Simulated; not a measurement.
**Is this Hf3NbO stable against decomposition?**

Computed with DFT PBE, scalar-relativistic, plane waves, PAW. All cells share a 420 eV cutoff and Γ-centred k meshes spaced at most about 0.3 Å⁻¹ (about 0.25 or finer for metals, 2π included). No spin polarisation.

Formation energies are uncorrected and refer to the elements' standard structures at the same level (O₂ as a molecule).

All energies are static (0 K, no zero-point motion). These runs have no spin–orbit coupling, which can matter for Hf. A magnetic state wasn't ruled out in cells without spin, among them Hf3NbO Pm-3m.

The competitors are the elements and 10 reference phases of this chemical system (from databases or known types, among them HfNb, HfO2, Nb12O29, Nb2O3, Nb2O5, Nb2O7, Nb4O5, NbO), relaxed at the same level; other known phases may be missing.

The candidate was reached from: Mg3SbN type (Pm-3m).

```
CELL_PARAMETERS angstrom
4.46040 0.00000 0.00000
0.00000 4.46040 0.00000
0.00000 0.00000 4.46040
ATOMIC_POSITIONS crystal
Hf 0.00000 0.50000 0.50000
Hf 0.50000 0.00000 0.50000
Hf 0.50000 0.50000 0.00000
Nb 0.00000 0.00000 0.00000
O 0.50000 0.50000 0.50000
```

Problem. Is it stable, and against what?

Solution. Not stable. Its formation energy is -0.970 eV/atom. The lowest competing mixture at this composition is this:

```tsv
phase	space group	source	share of atoms	ΔE_f (eV/atom)
Hf	-	element	0.5000	-0.0012
Nb	-	element	0.2000	0.000
HfO2	P2_1/c (No. 14)	Materials Project	0.3000	-3.461
```

The lowest database cell of Hf (-0.0012) lies slightly below the reference, hence the non-zero entry.

The mixture lies at -1.039 eV/atom, and the candidate lies 69 meV/atom above it. The candidate matches no cell in the subsets of the Crystallography Open Database and the Materials Project at hand. Checks: imaginary modes on a 2×2×2 q mesh (to 34i cm⁻¹). So it is a saddle point, neither stable nor metastable. It has the antiperovskite type.
